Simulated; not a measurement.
### Question
Each is relaxed and computed with r²SCAN in a plane-wave PAW code. Which is the only metal?
A. SiO2, P6_322 (Si on 4f, O on 6g, O on 2c)
B. Fe2P2O7, P-1 (Pearson symbol aP11)
C. Fe11Si5, Pm-3m (Pearson symbol cP16)
D. ZnCu2SiTe4, I-42m (Zn on 2a, Si on 2b, Cu on 4d, Te on 8i)

### Answer
C, Fe11Si5, Pm-3m (Pearson symbol cP16). Fe11Si5: metal; SiO2: gap 6.17 eV (indirect); Fe2P2O7: gap 1.12 eV (indirect); ZnCu2SiTe4: gap 0.50 eV (indirect). Spin orders computed, not proven ground states: Fe11Si5, Pm-3m (Pearson symbol cP16) ferromagnetic; Fe2P2O7, P-1 (Pearson symbol aP11) ferromagnetic. Not the usual ambient phase: SiO2, P6_322 (Si on 4f, O on 6g, O on 2c). Standing as an ambient phase not checked: Fe11Si5, Pm-3m (Pearson symbol cP16); Fe2P2O7, P-1 (Pearson symbol aP11); ZnCu2SiTe4, I-42m (Zn on 2a, Si on 2b, Cu on 4d, Te on 8i). All cells were relaxed under the symmetry of their starts (and spin orders); stability against distortions was not tested throughout. Rows with no word on spin ran without spin polarisation. No Hubbard U is applied. Scalar-relativistic: spin–orbit coupling is off unless named, which matters more the heavier the elements.

Potentials: the later of the program's two PAW sets.
